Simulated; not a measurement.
Data:

AlRh:
```xyz
2
Lattice="2.9715 0.0000 0.0000 0.0000 2.9715 0.0000 0.0000 0.0000 2.9715" Properties=species:S:1:pos:R:3 pbc="T T T"
Al     1.4858     1.4858     1.4858
Rh     0.0000     0.0000     0.0000
```

This is the PBEsol-relaxed structure.

Question: All from PBEsol in a plane-wave PAW code, unless another level is named. Give the formation energy from the elements (no fitted shifts).

Answer: -1.09 eV/atom.

Question: What about the density of states at the Fermi level?

Answer: 0.22 states/eV per atom (mean over ±0.08 eV).

Question: Next, the gap with spin–orbit coupling?

Answer: none (metallic).

Space group Pm-3m (CsCl type). The cell is a constructed one: a structure type filled with these elements; the Crystallography Open Database copy checked does not list it. Its standing as an ambient phase is unchecked. Symmetry was held in the PBEsol relaxation; of distortions, only those at the zone centre were tested. No spin polarisation was allowed. The references are the lowest solids computed at this level, not always the standard phases. Scalar-relativistic: spin–orbit coupling is off unless named, which matters more the heavier the elements.

Potentials: the earlier of the program's two PAW sets. The files were generated under PBE; for other functionals the program regenerates the frozen cores, and for LDA and PBEsol the local potential too.
